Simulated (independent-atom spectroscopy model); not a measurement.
## Angle-resolved photoemission from 0.32 nm ZnO on Si

Model calculation of the angle-resolved photoelectron peak ratio of a uniform film on a substrate, with effective attenuation lengths from TPP-2M inelastic mean free paths (nominal band gaps) corrected for elastic scattering by the single-scattering albedo, Dirac-Hartree-Slater cross sections, magic-angle geometry in the dipole approximation. Angles are from the surface normal. Film ZnO (5.16 g/cm³) on Si (2.33 g/cm³), photon energy 1486.7 eV, peaks Zn 2p3/2 (film) and Si 2s (substrate).

Attenuation lengths: 0.912 nm for the film peak in the film, 2.17 nm for the substrate peak in the film and 2.75 nm in the substrate.

The ratio is R = R∞·[1 − exp(−d/(L_f cos θ))]/exp(−d/(L_s cos θ)), with L_f and L_s the first two lengths and R∞ = 5.019 the ratio of the bulk signals, which holds the third.

| emission angle (°) | film/substrate ratio |
| --- | --- |
| 0 | 1.72 |
| 10 | 1.75 |
| 20 | 1.83 |
| 30 | 1.98 |
| 40 | 2.24 |
| 45 | 2.42 |
| 50 | 2.66 |
| 55 | 2.97 |
